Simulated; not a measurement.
## Property card for NbHO₃

NbHO$_{3}$:
```yaml
crystal:
  lattice:
    - [3.82049, 0.00000, 0.00000]
    - [0.00000, 4.07721, 0.00000]
    - [0.00000, 0.00000, 4.04266]
  atoms:
    - { symbol: Nb, position: [0.50000, 0.50000, 0.43614] }
    - { symbol: O, position: [0.50000, 0.00000, 0.54141] }
    - { symbol: O, position: [0.00000, 0.50000, 0.49960] }
    - { symbol: O, position: [0.50000, 0.50000, 0.99456] }
    - { symbol: H, position: [0.50000, 0.00000, 0.78483] }
```

Space group Pmm2 (No. 25); conventional cell a = 3.8205 Å, b = 4.0772 Å, c = 4.0427 Å, α = β = γ = 90.00°.

Method: PBEsol in a plane-wave PAW code. The cell and atoms are relaxed at this level. Other levels are named where they apply.

Cell and energy:

| Quantity | Result |
|---|---|
| Volume per atom | 12.59 Å³ |
| Density | 3.74 g/cm³ |
| Formation energy from the elements (no fitted shifts) | -2.08 eV/atom |

Electronic structure:

| Property | Result |
|---|---|
| Band gap | 1.62 eV (indirect) |
| Valence-band maximum | at R (k = 0.500, 0.500, 0.500 in fractions of the reciprocal vectors) |
| Conduction-band minimum | at Γ |
| Smallest direct gap on the standard path | 2.53 eV |
| Electron effective mass | 0.24, 0.49, 20 mₑ (principal values) |

Magnetism:

| Property | Result |
|---|---|
| Magnetic order | non-magnetic (starting moments vanished) |

Mechanics:

| Item | Value |
|---|---|
| Bulk modulus (Birch–Murnaghan fit) | 104 GPa |
| Pressure derivative B′ | 8.4 |

Dielectric response:

| Property | Value |
|---|---|
| Electronic dielectric constant ε∞ (DFPT) | 6.08 (xx), 3.75 (yy), 4.18 (zz) |
| Born charges (a third of the trace) | Nb +7.25, O -3.46 to -2.01, H +0.51 e |
| Largest static χ(2) component | 27 pm/V |

Phonons:

| Item | Value |
|---|---|
| Highest zone-centre frequency (without LO–TO term) | 3534 cm^-1 |
| Zone-centre stability | unstable, softest mode 158i cm⁻¹ |

The start of the workflow was typed in or built on a structure type; neither database checked (COD, Materials Project) lists it. Whether it is the stable phase at ambient conditions was not checked. Symmetry was held in the PBEsol relaxation. The workflow began spin-polarised and lost its moments. The references are the lowest solids computed at this level, not always the standard phases (solids in place of the gases). Scalar-relativistic: spin–orbit coupling is off unless named, which matters more the heavier the elements.

Potentials: the earlier of the program's two PAW sets. The files were generated under PBE; for other functionals the program regenerates the frozen cores, and for LDA and PBEsol the local potential too.
